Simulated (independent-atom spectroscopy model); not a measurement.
NdOF: electron backscattering and penetration

Material: NdOF, density 6.734 g/cm³ (from a cell in the Crystallography Open Database). Monte Carlo simulation with 6000 electron tracks, free-atom Dirac elastic cross sections and the Joy-Luo stopping power; no straggling, secondaries or channelling.

Beam tilt 30° from the normal.

```
beam (keV)  backscatter coefficient  mean exit energy / beam energy  depth holding 99 % of tracks (nm)  median deposition depth (nm)  radius holding 90 % of exits (nm)
         2                     0.37                            0.71                                 42                            12                                 20
         5                     0.39                            0.73                                160                            44                                 82
        50                     0.45                            0.75                               6100                          1700                               3500
```

Run: 1.7 s of CPU time on 1 thread of Intel(R) Xeon(R) Processor @ 2.60GHz (shared host), peak memory 0.87 GiB.
